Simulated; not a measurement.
**One compound in many structure types**

Candidates compared on computed values. Relaxing one composition in several structure types shows which are competitive, which pressure would favour, and how volume and gap change with structure.

The yardstick is PbTe, rock salt. The reference is the lowest phase computed, which need not be the stable form in nature.

**Data**

Methods, by column: energy: PBE, total energy at 0 K with the change to a 700 eV cutoff added (comparable within one formula alone); volume per atom: PBE, relaxed cell; gap: PBE; bulk modulus: PBE, equation-of-state fit.

Model: ΔE = E − E_ref; ΔV = V − V_ref; temperature scale ΔE/k_B = 11.605 K/meV × ΔE.

```csv
crystal,E (eV/atom),V (Å³/atom),gap (eV),B₀ (GPa),ΔE (meV/atom),ΔV (Å³/atom),ΔE/k_B (K)
"PbTe, rock salt, reference",−9443.594,35.43,0.83,38.5,0.0,0.00,0
"PbTe, PtS type, P4₂/mmc",−9443.181,45.48,0.00,–,413.0,10.05,4800
"PbTe, WC type, P-6m2",−9443.476,36.09,0.00,32.3,118.0,0.66,1400
"PbTe, wurtzite type, P6₃/mmc",−9443.505,43.89,1.16,24.4,89.0,8.46,1000
```

Model phases, started by placing the elements on a structure type or from a typed cell, with no claim that they are known: PbTe, PtS type, P4₂/mmc; PbTe, WC type, P-6m2; PbTe, wurtzite type, P6₃/mmc. The wurtzite type names only the start of its row: true wurtzite is P6₃mc, and this cell has flattened to P6₃/mmc, with Pb and Te in common planes, so its values are not those of wurtzite. No gap (0.00) means none at this level, which can close a small real gap. Spin–orbit coupling is left out unless named; in separate runs it moves the gap by PbTe, rock salt −0.94 eV (r²SCAN); no shift is given for PbTe, wurtzite type, P6₃/mmc.

**Worked example**

Arithmetic for PbTe, PtS type, P4₂/mmc:

ΔE = 1000 × (−9443.181 − (−9443.594)) = 413.0 meV/atom; ΔV = 45.48 − 35.43 = 10.05 Å³/atom; ΔE/k_B: 11.605 × 413.0 = 4800 K.

**Result**

Ranking by ΔE, lowest first: PbTe, rock salt (0.0 ± 5.0), PbTe, wurtzite type, P6₃/mmc (89.0 ± 5.0), PbTe, WC type, P-6m2 (118.0 ± 5.0), PbTe, PtS type, P4₂/mmc (413.0 ± 5.0). The ± follows from allowances picked for this note (energy 0.004 eV/atom, 3 meV/atom on the figure itself), carried to first order and added in quadrature, each row's own inputs moving alone; ≈ joins neighbours closer than their two ± added in quadrature.

The trade-off between low ΔE and low volume per atom leaves these rows undominated: PbTe, rock salt (0.0, 35.43). The reference is on the front.

No row is clearly denser than the reference, so pressure favours none of them.

**Caveats**

Vibrational free energy is left out, and phases that were not computed could lie lower. Rows are a sample of the computed phases of this formula. Limits of the draw: a spread of over 30 meV/atom, none over 0.9 eV/atom above the reference, within 8 meV/atom of the lowest or within 3 meV/atom of a neighbour. As a rule kept out of such tables: 4f compounds, open-shell compounds run without a Hubbard term, cells found unstable in the tests at hand, cells close to a higher symmetry, and runs set to a pressure or over 12 % in volume from the crystal's fullest run. A dash marks a value that is not given here.
